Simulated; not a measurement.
A starting guess for Mo:

```xyz
1
Lattice="-1.5750 1.5750 1.5750 1.5750 -1.5750 1.5750 1.5750 1.5750 -1.5750" Properties=species:S:1:pos:R:3 pbc="T T T"
Mo     0.0000     0.0000     0.0000
```

What pressure does DFT-PBE+D3(BJ) with PAW potentials find here?

-4.7 GPa.

Cell and atoms are relaxed under the start's symmetry. What changes?

The volume shrinks by 1.7 % and the energy changes by -4 meV/atom; space group Im-3m. Structure at the end of this first relaxation, on a 15×15×15 k-mesh:
```xyz
1
Lattice="-1.5658 1.5658 1.5658 1.5658 -1.5658 1.5658 1.5658 1.5658 -1.5658" Properties=species:S:1:pos:R:3 pbc="T T T"
Mo     0.0000     0.0000     0.0000
```

The PBE+D3(BJ) relaxation kept the symmetry of its start. The run is not spin-polarised. The pairwise dispersion correction was not fitted to metals.

Potentials: the later of the program's two PAW sets.
